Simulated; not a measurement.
**Stress against strain in LuPd**

```
CELL_PARAMETERS angstrom
3.41500 0.00000 0.00000
0.00000 3.41500 0.00000
0.00000 0.00000 3.41500
ATOMIC_POSITIONS crystal
Lu 0.00000 0.00000 0.00000
Pd 0.50000 0.50000 0.50000
```

Atoms are numbered in the order listed.

The cell is COD entry 1538201, as deposited and not checked against the literature; nothing was relaxed.

Spin polarisation is left out, and whether a magnetic state lies lower isn't shown here.

No spin–orbit coupling, which matters for the heavy atoms here.

The calculation used DFT, PBEsol, all-electron LAPW, scalar-relativistic.

The runs use a Γ-centred 10×10×10 k mesh, Fermi–Dirac smearing of 0.05 eV, basis error target 0.5 meV/atom, no spin polarisation.

The strain is applied along the Cartesian axes of the cell as listed (γ is the engineering shear, twice εxy = εyz = εzx). Fractional coordinates are held (clamped ions).

σ is the change of stress from the unstrained cell, whose pressure is -2.20 GPa (positive in compression); in σ tension is positive, so slopes are stress–strain coefficients at that pressure. In a metal the k mesh adds noise.

Only quantities that a quadratic follows smoothly over the whole series are listed; rougher ones are left out.

```csv
γ,σxy (GPa)
-0.0200,-0.78
0.0000,0.00
0.0100,0.34
0.0200,0.66
```

Fit the series and read off the stiffness at zero strain.

Least-squares fits y = p0 + p1 x + p2 x² to the rows give σxy (GPa): p1 = 36, p2 = -150. So C44 (clamped ions) = 36 GPa.

One run, at γ = -0.0100, is withheld. Predict its row.

The fits give -0.38; the run gave -0.37.

Cost: 5 timed runs behind this (inputs of 2 atoms) took 33 to 51 s of wall time each (median 49 s), on one thread of Intel Xeon Platinum 8488C (Sapphire Rapids). Launch command: `dft run input.yaml --threads 1 --pin off --max-ram 3072MiB --backend cpu --events-out ev --progress --plain --runs-dir out`. The hosts were shared, and the program was a development build.
